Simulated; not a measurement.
K3Sb:
Space group Fm-3m (No. 225); a = b = c = 8.4530 Å, α = β = γ = 90.00°

| atom | site | symmetry | x | y | z |
|---|---|---|---|---|---|
| K | 4b | m-3m | 0.5000 | 0.5000 | 0.5000 |
| K | 8c | -43m | 0.2500 | 0.2500 | 0.2500 |
| Sb | 4a | m-3m | 0.0000 | 0.0000 | 0.0000 |
(The calculation used a cell of 4 atoms; values per cell refer to that cell.)

Relaxed with r²SCAN. Independent-particle spectrum: no excitons, no local fields, no scissors shift; 0.1 eV broadening; ε₁ of the summed bands alone.

Question: Tabulate the dielectric function from r²SCAN in a plane-wave PAW code.

Answer: 

| E (eV) | ε₁ xx | ε₂ xx |
|---|---|---|
| 0.0 | 6.45 | 0.00 |
| 0.3 | 6.50 | 0.00 |
| 0.6 | 6.67 | 0.00 |
| 0.9 | 7.00 | 0.00 |
| 1.2 | 7.69 | 0.01 |
| 1.5 | 8.56 | 0.99 |
| 1.8 | 8.96 | 1.54 |
| 2.1 | 10.43 | 3.01 |
| 2.4 | 10.63 | 5.50 |
| 2.7 | 9.14 | 8.61 |
| 3.0 | 7.67 | 10.41 |
| 3.3 | 1.78 | 10.52 |
| 3.6 | 1.86 | 12.55 |
| 3.9 | -2.79 | 7.04 |
| 4.2 | -1.66 | 5.75 |
| 4.5 | -2.52 | 5.23 |
| 4.8 | -2.34 | 3.48 |
| 5.1 | -2.10 | 2.57 |
| 5.4 | -1.24 | 1.47 |
| 5.7 | -0.43 | 1.33 |
| 6.0 | -0.21 | 2.02 |
| 6.3 | -0.63 | 1.43 |
| 6.6 | -0.09 | 1.43 |
| 6.9 | -0.22 | 1.42 |
| 7.2 | -0.29 | 1.12 |
| 7.5 | 0.23 | 0.85 |
| 7.8 | 0.18 | 0.91 |
| 8.1 | 0.29 | 1.07 |
| 8.4 | 0.42 | 0.79 |
| 8.7 | 0.43 | 1.19 |
| 9.0 | -0.12 | 1.04 |
| 9.3 | 0.12 | 0.52 |
| 9.6 | 0.56 | 0.75 |
| 9.9 | 0.35 | 0.78 |
| 10.2 | 0.25 | 0.50 |
| 10.5 | 0.42 | 0.38 |
| 10.8 | 0.52 | 0.47 |
| 11.1 | 0.46 | 0.41 |
| 11.4 | 0.56 | 0.30 |
| 11.7 | 0.59 | 0.28 |
| 12.0 | 0.62 | 0.29 |

Question: From ε at 3.3 eV (xx: 1.78 + 10.52i), find n, k, the normal reflectivity and the absorption coefficient.

Answer: n = 2.49, k = 2.108, R = 40 %, α = 2kE/ħc = 710000 cm⁻¹.

With all bands, ε∞ without local fields is 6.49.

The workflow started from a Materials Project entry (that database holds measured and hypothetical structures alike); the Crystallography Open Database files this formula in space group No. 225, but the cells were not matched. Its standing as an ambient phase is unchecked. The cell was relaxed with r²SCAN under the symmetry of its start; its stability against distortions is not shown here. Spin–orbit coupling is left out wherever it is not named.

Potentials: the later of the program's two PAW sets.
